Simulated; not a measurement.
A run. Input:

Input:
```yaml
crystal:
  lattice:
    - [0.0, 2.745, 2.745]
    - [2.745, 0.0, 2.745]
    - [2.745, 2.745, 0.0]
  atoms:
    - { symbol: Yb, position: [0.0, 0.0, 0.0], spin: 1.0 }
kpoints:
  mp_grid: { grid: [10, 10, 10] }
hamiltonian:
  xc: r2scan
  dispersion: d4
  pseudopotentials: { paw: { folder: ./paw }, kind: paw }
magnetization: { spin_polarized: true }
scf:
  occupations: { method: gaussian, width: 0.1 }
relax:
  f_tol: 0.02
  max_steps: 150
  cell: {}
output: { eigenvalues: true, populations: true }
```

Output (shortened):

```
Yb: projections on atomic orbitals take those of the free atom [Kr 4d10] 4f14 5s2 5p6 5d0 6s2, of charge +0.00 (hamiltonian.pseudopotentials.projection_atoms) …
Pseudopotential: Yb, paw, valence charge 24
Functional definition: r2SCAN
Crystal: 1 atoms, lattice volume = 41.367 Å³
Basis set: ecut = 500 eV, 1067 PW (Γ), exchange–correlation on 120×120×120 points (64 copies of the dense FFT grid, shifted against one another)
Bands: 17, of which v1, the nominal top of the filled ones, is band 12 counted from 1 (11 counted from 0)
Symmetry: 48 space group operations
Space group: Fm-3m (ITA 225), of the structure as read, at distance tolerance 3.5e-5 Å
k-points: 47 of 1000
Starting moments: Σ|m| = 1 μB on 1 of 1 site
Mixer restart at iter 1: flushing history
spin=Collinear: Kerker preconditioning applied to the charge; magnetization (m = ρ↑ − ρ↓) channel mixes plain (no charge-response kernel on spin).
WARN: the starting moments were not kept: the SCF closed with an absolute magnetisation of 4.7e-2 μB, where they sum to 1 μB in size (1 site) …
SCF 1 converged in 30 iterations: F = -13806.074863 eV  dr2 = 1.10e-11
relax step   1: F+E_penalty+E_count = -13806.07486330 eV  Δ(F+E_penalty+E_count) = +0.000e0 eV  max|allowed force component| = 0.000e0 eV/Å  Δτ_max = 0.0000 Å  P = -2.700 GPa  Ω = 41.367 Å³  (30 SCF iters, dr2 threshold 1.00e-7 eV, accepted)
Crystal: 1 atoms, lattice volume = 38.608 Å³
Basis set: ecut = 500 eV, 941 PW (Γ), exchange–correlation on 120×120×120 points (64 copies of the dense FFT grid, shifted against one another)
Starting moments: Σ|m| = 1 μB on 1 of 1 site; this step starts from the density that it was given
spin=Collinear: Kerker preconditioning applied to the charge; magnetization (m = ρ↑ − ρ↓) channel mixes plain (no charge-response kernel on spin).
the starting moments were not kept: the SCF closed with an absolute magnetisation of 3.4e-5 μB, where they sum to 1 μB in size (1 site) …
SCF 2 converged in 23 iterations: F = -13806.115657 eV  dr2 = 4.34e-10
relax step   2: F+E_penalty+E_count = -13806.11565652 eV  Δ(F+E_penalty+E_count) = -4.079e-2 eV  max|allowed force component| = 0.000e0 eV/Å  Δτ_max = 0.0000 Å  P = -1.884 GPa  Ω = 38.608 Å³  energy of the carried Pulay correction = +8.254e-4 eV  (23 SCF …
Crystal: 1 atoms, lattice volume = 33.472 Å³
Basis set: ecut = 500 eV, 869 PW (Γ), exchange–correlation on 120×120×120 points (64 copies of the dense FFT grid, shifted against one another)
spin=Collinear: Kerker preconditioning applied to the charge; magnetization (m = ρ↑ − ρ↓) channel mixes plain (no charge-response kernel on spin).
Mixer restart at iter 2: flushing history
the starting moments were not kept: the SCF closed with an absolute magnetisation of 1.6e-4 μB, where they sum to 1 μB in size (1 site) …
SCF 3 converged in 19 iterations: F = -13806.139814 eV  dr2 = 3.63e-11
relax step   3: F+E_penalty+E_count = -13806.13981446 eV  Δ(F+E_penalty+E_count) = -2.416e-2 eV  max|allowed force component| = 0.000e0 eV/Å  Δτ_max = 0.0000 Å  P = +0.789 GPa  Ω = 33.472 Å³  energy of the carried Pulay correction = +2.525e-3 eV  (19 SCF …
Crystal: 1 atoms, lattice volume = 34.840 Å³
Basis set: ecut = 500 eV, 893 PW (Γ), exchange–correlation on 120×120×120 points (64 copies of the dense FFT grid, shifted against one another)
spin=Collinear: Kerker preconditioning applied to the charge; magnetization (m = ρ↑ − ρ↓) channel mixes plain (no charge-response kernel on spin).
the starting moments were not kept: the SCF closed with an absolute magnetisation of 3.6e-5 μB, where they sum to 1 μB in size (1 site) …
SCF 4 converged in 15 iterations: F = -13806.142129 eV  dr2 = 7.15e-9
relax step   4: F+E_penalty+E_count = -13806.14212901 eV  Δ(F+E_penalty+E_count) = -2.315e-3 eV  max|allowed force component| = 0.000e0 eV/Å  Δτ_max = 0.0000 Å  P = -0.111 GPa  Ω = 34.840 Å³  energy of the carried Pulay correction = +2.050e-3 eV  (15 SCF …
Crystal: 1 atoms, lattice volume = 34.671 Å³
spin=Collinear: Kerker preconditioning applied to the charge; magnetization (m = ρ↑ − ρ↓) channel mixes plain (no charge-response kernel on spin).
the starting moments were not kept: the SCF closed with an absolute magnetisation of 3.8e-5 μB, where they sum to 1 μB in size (1 site) …
SCF 5 converged in 12 iterations: F = -13806.142249 eV  dr2 = 2.11e-8
relax step   5: F+E_penalty+E_count = -13806.14224902 eV  Δ(F+E_penalty+E_count) = -1.200e-4 eV  max|allowed force component| = 0.000e0 eV/Å  Δτ_max = 0.0000 Å  P = -0.008 GPa  Ω = 34.671 Å³  energy of the carried Pulay correction = +2.107e-3 eV  (12 SCF …
Crystal: 1 atoms, lattice volume = 34.671 Å³
Basis set: ecut = 500 eV, 893 PW (Γ), exchange–correlation on 108×108×108 points (64 copies of the dense FFT grid, shifted against one another)
spin=Collinear: Kerker preconditioning applied to the charge; magnetization (m = ρ↑ − ρ↓) channel mixes plain (no charge-response kernel on spin).
the starting moments were not kept: the SCF closed with an absolute magnetisation of 1.8e-6 μB, where they sum to 1 μB in size (1 site) …
SCF 6 converged in 17 iterations: F = -13806.140767 eV  dr2 = 1.22e-13
relax step   6: F+E_penalty+E_count = -13806.14076746 eV  Δ(F+E_penalty+E_count) = +1.482e-3 eV  max|allowed force component| = 0.000e0 eV/Å  Δτ_max = 0.0000 Å  P = -0.036 GPa  Ω = 34.671 Å³  stress off target by 3.63e-2 GPa  SCF on the basis re-selected at …
the relaxation's final electronic state is not compared with the one that a single-point calculation of its input finds at the relaxed geometry …
SCF converged after 17 iterations
Stability not checked (another_mixer)
Magnetization:  0.0000 μB (12.0000 up, 12.0000 down)
Absolute magnetization: 0.0000 μB (∫|ρ↑−ρ↓|, with the PAW one-centre terms)
Spin contamination: 0.0000 ħ² per cell (⟨S²⟩ above its minimum at these occupations)
Per-site moments (μB) at R_I (Å): [(-4.495544307922515e-7, 1.5097989402844838)]
Free energy (F): -13806.140767 eV
Harris-Foulkes:  -13806.140767 eV  (|F-HF|=0.00e0)
Internal energy: -13806.136029 eV  (E = F + TS)
E sigma→0 (E₀):  -13806.138398 eV
Entropy (-TS):   -0.004739 eV (-4.739 meV/atom)
Fermi energy:    10.857947 eV
--- Per-component energies (eV) ---
  E_band       = -4.776112
  E_kinetic    = 343.082286
  E_local      = -6602.782674  (includes V_loc(G=0)·N_el)
  E_nonlocal   = 951.434429
  E_hartree    = 2864.327611
  E_xc         = -152.068613
  E_vxc        = -204.925149  (∫ρ·V_xc dr)
  E_paw        = -7537.558246  (= ΣΔE_a)
  E_vpaw       = -232.535752  (= ΣTr[D̂ρ^β])
  E_aug_tail   = 0.000018  (compensation charges beyond the density's cutoff)
  E_vtau       = 12.295504  (kinetic-family band-sum trace: ∫τ·v_τ [+ j·A + Jᵃ·Aᵃ] dr)
  E_ewald      = -3673.333858
  E_disp       = -0.060814  (pairwise vdW)
  E_core_change = 0.823834  (= ΣΔE_core)
  E_smearing   = -0.004739  (= −TS)
  E_closure    =  0.000000  (closes the sum)
  Σ components = -13806.140767   (vs F -13806.140767, Δ=0.00e0)
--- Forces (eV/Å), atoms counted from 1 ---
  atom   1  Yb     0.00000000     0.00000000     0.00000000
  max |Σ_I F_I| component: 0.0 eV/Å
--- Stress (GPa, compression-positive) ---
       -0.036298       0.000000       0.000000
        0.000000      -0.036298       0.000000
        0.000000       0.000000      -0.036298
  P = ⅓ Tr σ = -0.0363 GPa (-0.363 kbar)
--- Band table (eV; the first three rows and the last of 94) ---
  k-point 0 ↑: bands = ["-42.3802", "-13.9245", "-13.9245", "-13.9245", "5.3847", "10.3916", "10.4691", "10.4691", "10.4691", "10.5296", "10.5296", "10.5296", "14.0841", "14.0841", "14.0841", "16.3670", "16.3670"]
  k-point 1 ↑: bands = ["-42.3782", "-13.9633", "-13.9295", "-13.9295", "5.6343", "10.3940", "10.4644", "10.4751", "10.4751", "10.5164", "10.5164", "10.5299", "13.7320", "14.2051", "14.2051", "16.2129", "16.2129"]
  k-point 2 ↑: bands = ["-42.3730", "-14.0632", "-13.9423", "-13.9423", "6.3410", "10.4021", "10.4526", "10.4788", "10.4788", "10.4993", "10.4993", "10.5309", "12.9712", "14.3646", "14.3646", "16.1113", "16.1113"]
  k-point 46 ↓: bands = ["-42.3524", "-14.2124", "-14.1427", "-14.0679", "10.2691", "10.4034", "10.4280", "10.4296", "10.4809", "10.4999", "10.5605", "10.7476", "11.4811", "11.9848", "14.4816", "18.4869", "18.9255"]
--- Relaxed structure (5 steps of the walk, 5 accepted, 1 SCFs on fresh bases) ---
  F+E_penalty+E_count = -13806.14076746 eV   max|allowed force component| = 0.000e0 eV/Å   (the final SCF, on the basis selected at the relaxed cell)
  cell:  # Å, volume = 34.6713 Å³
    - [0.0, 2.588094712493144, 2.588094712493144]
    - [2.588094712493144, 0.0, 2.588094712493144]
    - [2.588094712493144, 2.588094712493144, 0.0]
  atoms:
    - { symbol: Yb, position: [0.0, 0.0, 0.0] }
--- Löwdin populations: 1 site ---
  site symbol       q [e]    m [muB]
     0     Yb     23.9636     0.0000
  spilling = 0.001518 (of n_electrons = 24.000000)
```

Cost: roughly 100 core-seconds on shared cores.

The cell was relaxed with r²SCAN+D4 under the symmetry of its start. The workflow began spin-polarised and lost its moments. The 4f shell is in the valence. No Hubbard U is applied. The pairwise dispersion correction was not fitted to metals. Scalar-relativistic: spin–orbit coupling is off unless named, which matters more the heavier the elements.

Potentials: the earlier of the program's two PAW sets. The files were generated under PBE; for other functionals the program regenerates the frozen cores, and for LDA and PBEsol the local potential too.

The program is a plane-wave DFT code.
